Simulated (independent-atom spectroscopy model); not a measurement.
Simulated: angle-resolved photoelectron peak ratio of a uniform film on a substrate, with effective attenuation lengths from TPP-2M inelastic mean free paths (nominal band gaps) corrected for elastic scattering by the single-scattering albedo, Dirac-Hartree-Slater cross sections, magic-angle geometry in the dipole approximation. Angles are from the surface normal. Film Bi₂Se₃ (6.41 g/cm³) on InP (4.81 g/cm³), photon energy 1486.7 eV, peaks Bi 4f7/2 (film) and In 3d5/2 (substrate).

Attenuation lengths: 2.30 nm for the film peak in the film, 1.89 nm for the substrate peak in the film and 1.98 nm in the substrate.

Task: The model is R = R∞·[1 − exp(−d/(L_f cos θ))]/exp(−d/(L_s cos θ)), with L_f and L_s the lengths of the film and substrate peaks in the film, and R∞ = 0.7241 the ratio of the two bulk signals. How thick is the film?

| emission angle (°) | film/substrate ratio |
| --- | --- |
| 0 | 0.388 |
| 10 | 0.396 |
| 20 | 0.421 |
| 30 | 0.470 |
| 40 | 0.556 |
| 45 | 0.623 |
| 50 | 0.716 |
| 55 | 0.850 |

Result: d = 0.92 nm. At normal emission 1 − exp(−d/L_f) = 0.330 and exp(−d/L_s) = 0.614, which gives R ≈ 0.388.
